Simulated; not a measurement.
NiS (NiAs type, P6_3/mmc), plane-wave PAW r²SCAN, all energies at zero smearing, with the estimated change up to a 700 eV cutoff added, with one set of potentials and settings (totals compare only within such a set). Cell of 4 atoms (2 Ni, 2 S): -13504.165 eV.

| element | reference phase | E (eV/atom) |
|---|---|---|
| Ni | Fm-3m, 1 atoms in the cell, spin-polarised | -5845.2912 |
| S | P2/c, 32 atoms in the cell | -905.8156 |

Formation energy per atom, worked out: (-13504.165 − 2×(-5845.2912) − 2×(-905.8156))/4 = -0.488 eV/atom (-47 kJ per mol of atoms), at 0 K, without zero-point energy or fitted corrections.

The workflow started from an entry of the Crystallography Open Database (COD, 300 K), which files this formula under 3 space groups. Whether it is the stable phase at ambient conditions was not checked. The cell was relaxed with r²SCAN under the symmetry of its start, as lowered by the spin order; whether a distortion lowers the energy is not shown. Magnetic state: antiferromagnetic, chosen from 5 collinear starts compared on coarse meshes (ties went to the first, and starts can fall back to one state), not a proven ground state. Other orbital occupations within this spin state were not tried. No Hubbard U is applied. The references are the lowest solids computed at this level, not always the standard phases.

Potentials: the later of the program's two PAW sets.
